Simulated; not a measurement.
InGaSbAs:
Space group Pmm2 (No. 25); a = 4.2985 Å, b = 4.3349 Å, c = 6.1570 Å, α = 90.00°, β = 90.00°, γ = 90.00°

```
atom  site  symmetry       x       y       z
----  ----  --------  ------  ------  ------
In      1a       mm2  0.0000  0.0000  0.9825
As      1b       mm2  0.0000  0.5000  0.7336
Ga      1d       mm2  0.5000  0.5000  0.5163
Sb      1c       mm2  0.5000  0.0000  0.2705
```

Relaxed with r²SCAN.

**Question.** Tabulate the valence density and the electron localisation function along the shortest Ga–Sb contact (2.64 Å), plane-wave PAW r²SCAN.

**Answer.** 

```
distance from Ga (Å)  density (e/Å³)   ELF
--------------------  --------------  ----
0.26                           24.08  0.00
0.40                           10.05  0.03
0.53                            3.50  0.09
0.66                            1.34  0.19
0.79                            0.71  0.27
0.93                            0.50  0.34
1.06                            0.43  0.48
1.19                            0.41  0.66
1.32                            0.43  0.73
1.45                            0.48  0.67
1.59                            0.56  0.55
1.72                            0.74  0.42
1.85                            1.32  0.31
1.98                            2.73  0.20
2.11                            5.22  0.10
2.25                            8.58  0.05
2.38                           12.11  0.03
```

The density is the valence pseudo-density with augmentation charge, so density and ELF within about 1 Å of a nucleus are not all-electron values.

The start of the workflow was typed in or built on a structure type; neither database checked (COD, Materials Project) lists it. Whether it is the stable phase at ambient conditions was not checked. The r²SCAN relaxation kept the symmetry of its start; its stability against distortions is not shown here. Spin–orbit coupling is left out wherever it is not named.

Potentials: the earlier of the program's two PAW sets. The files were generated under PBE; for other functionals the program regenerates the frozen cores, and for LDA and PBEsol the local potential too.
